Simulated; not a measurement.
GaP (zinc blende, F-43m) under volume change, DFT-PBEsol with PAW potentials, scaled uniformly.

```tsv
V (Å³/atom)	E − E(relaxed) (meV/atom)	P (GPa)	gap on the k-mesh (eV)
18.301	51.3	9.88	1.26
18.904	?	?	?
19.508	5.1	2.77	1.40
20.111	0.0	0.00	1.46
20.714	4.5	-2.35	1.51
21.318	17.2	-4.34	1.33
21.921	?	?	?
```

**Question.** Fill in the missing entries.

**Answer.** 
- 21.921, E − E(relaxed) (meV/atom): 36.9
- 21.921, P (GPa): -6.03
- 21.921, gap on the k-mesh (eV): 1.11
- 18.904, E − E(relaxed) (meV/atom): 21.5
- 18.904, P (GPa): 6.04
- 18.904, gap on the k-mesh (eV): 1.33

**Question.** What does a third-order Birch–Murnaghan fit give for V₀, B₀ and B′?

**Answer.** V₀ = 20.11 Å³/atom, B₀ = 84.8 GPa, B′ = 4.5.

The PBEsol relaxation kept the symmetry of its start. Scalar-relativistic: spin–orbit coupling is off unless named, which matters more the heavier the elements.

Potentials: the earlier of the program's two PAW sets. The files were generated under PBE; for other functionals the program regenerates the frozen cores, and for LDA and PBEsol the local potential too.
